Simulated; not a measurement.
Structure search for YbHgH2

All numbers below come from DFT PBE, scalar-relativistic, plane waves, PAW. All cells share a 420 eV cutoff and Γ-centred k meshes spaced at most about 0.3 Å⁻¹ (about 0.25 or finer for metals, 2π included). No spin polarisation.

Formation energies are uncorrected and refer to the elements' standard structures at the same level (H₂ as a molecule). The references include crystalline Hg.

These are static total energies at zero pressure. Larger cells and other orderings weren't all tried, so the list isn't exhaustive. Spin–orbit coupling, which can matter for Hg, is left out. With hydrogen, zero-point motion can shift formation energies by some tens of meV/atom. The 4f shell of Yb is treated without a Hubbard U.

Invented guesses were relaxed alike, and ends that match in structure were merged. ΔE counts from the first row. Coordination counts H atoms around Hg and Yb (those within 1.25 times the shortest such distance or 1.15 times the sum of covalent radii; a plus sign parts nearer from farther groups; the shortest distance is added where it is long for a bond). The ends were matched against large subsets of the Crystallography Open Database and the Materials Project, so a missing match doesn't prove that a structure is unreported.

```
#           reached from  type and space group  atoms  Å³/atom               coordination  ΔE (meV/atom)  gap on mesh (eV)  in databases
1  AlGaCo2 type (P4/mmm)      P4/mmm (No. 123)      4     16.3      Yb 8, Hg 8 from 3.3 Å              0              0.00      no match
2     ErNiC2 type (Amm2)         Amm2 (No. 38)      4     18.8    Yb 4, Hg 4+4 from 2.8 Å             35              0.00      no match
3    In2SnPb type (P4mm)         P4mm (No. 99)      4     14.9  Yb 1+4, Hg 5+1 from 2.5 Å             48              0.00      no match
4            random cell      I4/mmm (No. 139)      4     16.2                 Yb 4, Hg 4             66              0.00      no match
5            random cell      P4/mmm (No. 123)      4     15.6      Yb 8, Hg 8 from 2.7 Å            140              0.00      no match
```

The lowest: Space group P4/mmm (No. 123), tetragonal, a = 3.061 Å, c = 6.974 Å. Yb has 8 H at 2.41 Å, 4 Yb at 3.06 Å and 2 Hg at 3.49 Å; around Hg lie 4 Hg at 3.06 Å, 8 H at 3.26 Å and 2 Yb at 3.49 Å; H is surrounded by 1 H at 2.11 Å, 4 Yb at 2.41 Å, 4 H at 3.06 Å and 4 Hg at 3.26 Å. Its energy over the elements is −0.10 eV/atom. It lies below the elements, which doesn't yet make it stable against other compounds or structures. An observed structure of this formula, if there is one, may be missing.

```xyz
4
Lattice="3.0611 0.0000 0.0000 0.0000 3.0611 0.0000 0.0000 0.0000 6.9742" Properties=species:S:1:pos:R:3 pbc="T T T"
Yb    0.0000    0.0000    0.0000
Hg    0.0000    0.0000    3.4871
H     1.5306    1.5306    1.0545
H     1.5306    1.5306    5.9197
```

The second: Space group Amm2 (No. 38), orthorhombic, a = 4.486 Å, b = 5.303 Å, c = 6.325 Å. Yb is surrounded by 4 H at 2.06–2.07 Å and 6 Hg at 3.50–3.56 Å; around Hg lie 4 H at 2.81 Å, 4 H at 3.33 Å and 6 Yb at 3.50–3.56 Å; H has 2 Yb at 2.06–2.07 Å, 1 H at 2.53 Å, 1 H at 2.77 Å and 2 Hg at 2.81 Å. Counting H atoms around Hg and Yb, the first has Yb 8, Hg 8 from 3.3 Å and the second has Yb 4, Hg 4+4 from 2.8 Å. Cells relaxed within their symmetry can be saddle points. Some structure types and database cells were kept out of the candidates from the start, so a known form may be missing.
